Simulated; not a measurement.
Zr2C (P4/nmm) was relaxed and computed twice (plane waves, PAW), once with PBE and once with PBEsol.

```tsv
	run 1	run 2
cell	a = b = 3.602 Å, c = 6.904 Å, α = β = γ = 90.00°	a = b = 3.6476 Å, c = 6.9657 Å, α = β = γ = 90.00°
ΔH_f (eV/atom)	-0.01	0.07
B₀ by P(V) fit (GPa)	169	155
```

Task: Which run used which functional?

Result: Run 1 is PBEsol, run 2 is PBE.

Constructed cells (a structure type filled with these elements, in neither database checked): Zr2C, P4/nmm (Zr on 2a, Zr on 2c, C on 2c). All cells were relaxed under the symmetry of their starts (and spin orders); stability against distortions was not tested throughout. Named crystals with no word on spin ran without spin polarisation. Scalar-relativistic: spin–orbit coupling is off unless named, which matters more the heavier the elements.

Potentials: the earlier of the program's two PAW sets. The files were generated under PBE; for other functionals the program regenerates the frozen cores, and for LDA and PBEsol the local potential too.

The program is a plane-wave DFT code.

Formation energies count from the lowest solids of the elements computed at the same level, not from gases.
